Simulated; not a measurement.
Is this SiB2 stable against decomposition?

Level of theory: DFT PBE, scalar-relativistic, plane waves, PAW. Settings: cutoff 420 eV, Γ-centred meshes spaced at most about 0.3 Å⁻¹, and about 0.25 Å⁻¹ or finer for metals (2π included), Gaussian smearing. No spin polarisation.

The zero of energy is the elements' standard structures at the same level; no fitted shifts are applied.

Temperature and zero-point effects are left out.

The competitors are the elements and 2 reference phases of this chemical system (from databases or known types: SiB3, SiB6), relaxed at the same level; other known phases may be missing.

The candidate was reached from: Mg2Cd type (P-62m).

```
Si B
1.0
     4.92769    0.00000    0.00000
    -2.46385    4.26751    0.00000
     0.00000    0.00000    2.73681
Si B
2 4
Direct
  0.66667 0.33333 0.50000
  0.33333 0.66667 0.50000
  0.22276 0.22276 0.00000
  0.00000 0.77724 0.00000
  0.77724 0.00000 0.00000
  0.00000 0.00000 0.50000
```

The lowest competing mixture at this composition:

```
phase    space group             source  share of atoms  ΔE_f (eV/atom)
   Si              -            element          0.1111         -0.0007
 SiB3  Imma (No. 74)  Materials Project          0.8889          -0.040
```

The lowest database cell of Si (-0.0007) lies slightly below the reference, hence the non-zero entry.

Question: What are the hull's energy here, the candidate's formation energy and its margin?

Answer: The hull lies at -0.036 eV/atom, the weighted sum of the last column. The candidate has 0.890 eV/atom, which is 0.93 eV/atom above it. The candidate matches no cell in the subsets of the Crystallography Open Database and the Materials Project at hand. A phase this far over the hull is unlikely to be made. It holds B–B chains (shortest 1.75 Å).
